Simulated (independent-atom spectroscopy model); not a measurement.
Model calculation of the refractive index n = 1 − δ + i β from Henke atomic scattering factors, independent atoms; the tables cover 30 eV to 30 keV.

The intended calculation: CsVI₃, density 4.843 g/cm³, photon energy 1486.7 eV.

Question: This was typed. What does the program do?

```yaml
formula: CsVI3
density: -4.843   # g/cm3
photon_energy: 1486.7   # eV
```

Answer: It refuses the input: density must be positive. The density has a minus sign. The sound input gives δ = 3.334e-04 and β = 1.259e-04.
